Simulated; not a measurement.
RbCNO in space group Ima2 (No. 46; Rb on 4a, C on 4b, N on 4b, O on 4b) under volume change, r²SCAN in a plane-wave PAW code, shape and atoms relaxed at each volume.

```
V (Å³/atom)  E − E(relaxed) (meV/atom)  P (GPa)  gap on the k-mesh (eV)
-----------  -------------------------  -------  ----------------------
16.542                            12.3     2.67                    5.53
17.087                             5.1     1.60                    5.42
17.632                             1.2     0.72                    5.32
18.178                             0.0    -0.01                    5.22
18.723                             1.1    -0.60                    5.13
19.268                             4.0    -1.09                    5.04
19.814                             8.4    -1.49                    4.96
```

### Question
What does a third-order Birch–Murnaghan fit give for V₀, B₀ and B′?

### Answer
V₀ = 18.17 Å³/atom, B₀ = 21.9 GPa, B′ = 5.6.

### Question
How does the gap respond to pressure near equilibrium?

### Answer
dE_g/d ln V ≈ -3.2 eV, so dE_g/dP = −(dE_g/d ln V)/B₀ ≈ 140 meV/GPa (for the gap sampled on this mesh).

The first step of the workflow began from a Materials Project structure, measured or hypothetical; the Crystallography Open Database copy checked does not list it. With N and O taken as one species the cell has the higher symmetry I4/mcm, so it may be an ordered model of a mixed-site phase. Its standing as an ambient phase is unchecked. Symmetry was held in the r²SCAN relaxation; whether a distortion lowers the energy is not shown. Spin–orbit coupling is left out wherever it is not named.

Potentials: the later of the program's two PAW sets.
